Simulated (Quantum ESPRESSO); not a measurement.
Field gradients of Li2MgBr4 from a PBE PAW density (pw.x of a modified build of Quantum ESPRESSO, JTH datasets) with the all-electron reconstruction of Petrilli and co-workers. The input of pw.x:

```
&CONTROL
  calculation = 'scf'
  prefix = 'x'
  pseudo_dir = './pseudo'
  outdir = './out'
  tprnfor = .true.
/
&SYSTEM
  ibrav = 0
  nat = 7
  ntyp = 3
  ecutwfc = 40
  ecutrho = 160
  occupations = 'fixed'
  nbnd = 26
/
&ELECTRONS
  conv_thr = 1e-11
/
ATOMIC_SPECIES
Li 6.940 Li.GGA_PBE-JTH.UPF
Mg 24.305 Mg.GGA_PBE-JTH.UPF
Br 79.904 Br.GGA_PBE-JTH.UPF
CELL_PARAMETERS angstrom
    3.914335800000    -5.532562850000     0.000000000000
    3.914335800000     5.532562850000     0.000000000000
    0.000000000000     0.000000000000     3.787523600000
ATOMIC_POSITIONS crystal
Li     0.000000000000     0.500000000000     0.500000000000
Li     0.500000000000     0.000000000000     0.500000000000
Mg     0.000000000000     0.000000000000    -0.000000000000
Br     0.240694730900     0.240694730900     0.500000000000
Br     0.759305269100     0.759305269100     0.500000000000
Br     0.757150618700     0.242849381300    -0.000000000000
Br     0.242849381300     0.757150618700    -0.000000000000
K_POINTS automatic
4 4 6 0 0 0
```
The cell was made here from a computed Materials Project entry: strained by -2 % along the third axis of the standard frame and by +1 % across it, atoms relaxed (PBE without dispersion, pw.x of Quantum ESPRESSO, symmetry kept). The parent is Li2MgBr4 in Cmmm; whether this form has been observed was not checked. Stability against distortions was not tested.

Vzz is the sum of three terms, each taken along its main axis: the smooth valence density, the ions (nucleus and frozen core) with the augmentation charges of all other spheres, and the all-electron minus smooth density in the atom's own sphere. The split hangs on the datasets.  Cores are frozen. Against all-electron runs on small test molecules, this scheme's |Vzz| missed by −5 % on Br. Where η passes 0.9 the sign of Vzz means little.

| site | smooth valence density | ions and other spheres | own sphere | Vzz (a.u.) |
|---|---|---|---|---|
| Br2 (atoms 6, 7) | -0.009 | 0.003 | ___ | ___ |

What belongs in the gaps?


- Br2 (atoms 6, 7), own sphere: -0.211
- Br2 (atoms 6, 7), Vzz (a.u.): -0.217
